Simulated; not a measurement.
**ThTe in the CrB-type structure**

Method: PBEsol, scalar-relativistic; no spin polarisation; PAW, 420 eV, 8×8×6 k-mesh, Gaussian smearing of 0.05 eV; PAW files: the program's generated set soft_2.

```
Th Te
1.0
     1.89244   -5.85627    0.00000
     1.89244    5.85627    0.00000
     0.00000    0.00000    5.17631
Th Te
2 2
Direct
  0.87339 0.12661 0.25000
  0.12661 0.87339 0.75000
  0.60254 0.39746 0.25000
  0.39746 0.60254 0.75000
```

This is a trial structure; measured cells of the compound in the Crystallography Open Database are in space group Pm-3m.

The cell is relaxed to zero pressure at this level.

The cell has space group Cmcm (read at 0.01 Å). In it the stress is 0.00, -0.04, 0.04, 0.00, 0.00, 0.00 GPa and the largest force component 0.004 eV/Å. Each change below starts from this cell, without further relaxation. Stress is in GPa, positive in compression, in the order xx, yy, zz, yz, xz, xy; energies are counted from the cell above and are free energies with the smearing's entropy, which match forces and stress in a metal.

Question: What happens when atom 4 (Te) is moved by 0.20 Å along y?

Answer: The energy changes by 129.7 meV per cell, and the force on it along the shift is -1.350 eV/Å (−F/u = 6.75 eV/Å²). Stress: -0.22, 2.68, -0.54, 0.00, 0.00, 0.00.
| atom | Fx (eV/Å) | Fy | Fz |
| --- | --- | --- | --- |
| Th1 | 0.000 | 0.068 | 0.000 |
| Th2 | 0.000 | 1.152 | 0.000 |
| Te3 | 0.000 | 0.130 | 0.000 |
| Te4 | 0.000 | -1.350 | 0.000 |
In a harmonic crystal the energy would rise by −½F·u = ½ × 6.75 × 0.20² eV = 135.0 meV, close to the run's value; the rest is anharmonic or numerical.

Question: A single strain component, atoms carried along, gave the stress 0.76, 0.32, 1.84, 0.00, 0.00, 0.00. Which component, and about how large?

Answer: An engineering strain of -1 % in zz; the energy changes by 6.7 meV per cell.

Scalar-relativistic only: spin–orbit splittings of the heavy atoms' levels are missing.

Run times: 3 timed runs behind this (PBEsol single point; inputs of 4 atoms) needed 6.3 to 23 s of wall time each, on 4 threads of Arm Neoverse V2. Launch command: `dft run input.yaml --threads 4 --pin off --max-ram 4096MiB --backend cpu --events-out ev --progress --plain --runs-dir out`. The hosts were shared, and the program was a development build.
